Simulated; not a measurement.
BrSi:
```
CELL_PARAMETERS angstrom
      3.92130     0.00000     0.00000
     -1.96065     3.39595     0.00000
      0.00000     0.00000    37.00000
ATOMIC_POSITIONS crystal
  Si 0.33333 0.66667 0.49033
  Si 0.66667 0.33333 0.50967
  Br 0.33333 0.66667 0.43005
  Br 0.66667 0.33333 0.56995
```
Free-standing layer in the xy plane with vacuum along z and no interaction between images.

Relaxed with r²SCAN+D4.

Question: All from the unnamed program at the r²SCAN+D4 level (PAW), unless another level is named. Give the hole effective mass with spin–orbit coupling, in the valley at Γ.

Answer: 0.28 mₑ.

Question: What about the electron effective mass, in the valley at Γ?

Answer: 0.21 mₑ.

Question: What about the electron affinity (Kohn–Sham)?

Answer: 4.11 eV.

Question: Give the HSE06 gap on the r²SCAN+D4 cell.

Answer: 2.04 eV.

Space group P-3m1 (capped honeycomb (chair)-type). The layer was typed in or built on a layer type; whether it exists free-standing was not checked. Symmetry was held in the r²SCAN+D4 relaxation; its stability against distortions is not shown here. Scalar-relativistic: spin–orbit coupling is off unless named, which matters more the heavier the elements.

Potentials: the later of the program's two PAW sets.
